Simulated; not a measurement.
A plane-wave DFT run (scalar-relativistic PAW potentials unless the input names others): input and command.

```yaml
crystal:
  lattice:
    - [4.713611013, 0.0, 0.0]
    - [-2.3568055065, 4.0821068808, 0.0]
    - [0.0, 0.0, 4.4337421785]
  atoms:
    - { symbol: Mg, position: [0.0, 0.0, 0.5] }
    - { symbol: Pd, position: [0.6659381893, 0.6659381893, 0.0] }
    - { symbol: Pd, position: [0.3333333333, 0.6666666667, 0.5] }
    - { symbol: Pd, position: [0.0, 0.3340618107, 0.0] }
    - { symbol: Pd, position: [0.3340618107, 0.0, 0.0] }
    - { symbol: Pd, position: [0.6666666667, 0.3333333333, 0.5] }
basis:
  ecutwfc: 500
kpoints:
  mp_grid: { grid: [9, 9, 8] }
hamiltonian:
  xc: r2scan
scf:
  occupations: { method: fermi_dirac, width: 0.3 }
  n_extra_bands: 0
  max_iter: 50
output:
  forces: true
  eigenvalues: true
  stress: true
```

```bash
dft run input.yaml --threads 1 --pin off --max-ram 2560MiB --backend cpu --events-out ev --progress --plain --runs-dir out
```

**Question.** What will the program do with this input?

**Answer.** The program refuses it, because of too few bands (scf.n_extra_bands: not typed → 0). Also changed, but not at fault: scf.occupations: {"method": "gaussian", "width": 0.1} → {"method": "fermi_dirac", "width": 0.3}. With the sound run's settings it is accepted.

Abridged log:
```
Error: inconsistent input (scf.n_extra_bands, scf.occupations.method): n_bands = 50 leaves no empty band above the 50 bands per channel that the deck's 100 electrons occupy, and the occupations search for the Fermi level (a smearing at a finite width, or tetrahedra): a level found among occupied bands alone can fill a metal as an insulator; raise scf.n_extra_bands until at least 51 bands are solved (omitted, it auto-derives to 63) (see scf.n_extra_bands in the input reference)
```